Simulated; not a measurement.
## Property card for two-dimensional Ge$_{3}$H

Ge$_{3}$H:
```xyz
16
Lattice="4.0778 0.0000 0.0000 0.0000 7.8847 0.0000 0.0000 0.0000 46.0000" Properties=species:S:1:pos:R:3 pbc="T T F"
H      1.0194     2.1436    18.0604
Ge     1.0194     2.6736    19.5233
H      1.0194     5.7411    18.0604
Ge     1.0194     5.2111    19.5233
Ge     3.0583     2.0452    20.7928
Ge     3.0583     5.8395    20.7928
Ge     3.0583     3.9423    22.3309
Ge     3.0583     0.0000    22.2413
Ge     1.0194     3.9423    23.6691
Ge     1.0194     0.0000    23.7587
Ge     1.0194     2.0452    25.2072
Ge     1.0194     5.8395    25.2072
H      3.0583     2.1436    27.9396
Ge     3.0583     2.6736    26.4767
H      3.0583     5.7411    27.9396
Ge     3.0583     5.2111    26.4767
```
Free-standing layer in the xy plane with vacuum along z and no interaction between images.

Method: PBE (plane waves, PAW). Lattice and atoms are relaxed at this level; other levels are named.

**Structure**

In-plane lattice: a = 4.078 Å, b = 7.885 Å
Distance between the outermost nuclei: 9.88 Å

**Electronic structure**

- Band gap = 0.44 eV (direct)
- Valence-band maximum = at Y
- Conduction-band minimum = at Y
- Ionisation potential (Kohn–Sham) = 4.73 eV
- Electron affinity (Kohn–Sham) = 4.29 eV
- Electron effective mass, in the valley at Y = 0.035 along x, 0.15 along y (mₑ)
- Hole effective mass, in the valley at Y = 0.032 along x, 0.83 along y (mₑ)
- Electron effective mass with spin–orbit coupling, in the valley at Y = 0.034 along x, 0.15 along y (mₑ)
- Hole effective mass with spin–orbit coupling, in the valley at Y = 0.032 along x, 0.75 along y (mₑ)
- Gap with spin–orbit coupling = 0.44 eV

Space group Pmma (H-ended (001) 2×1 sheet of 6 planes). The layer was typed in or built on a layer type; whether it exists free-standing was not checked. The cell was relaxed with PBE under the symmetry of its start; whether a distortion lowers the energy is not shown. Scalar-relativistic: spin–orbit coupling is off unless named, which matters more the heavier the elements.

Potentials: the later of the program's two PAW sets.
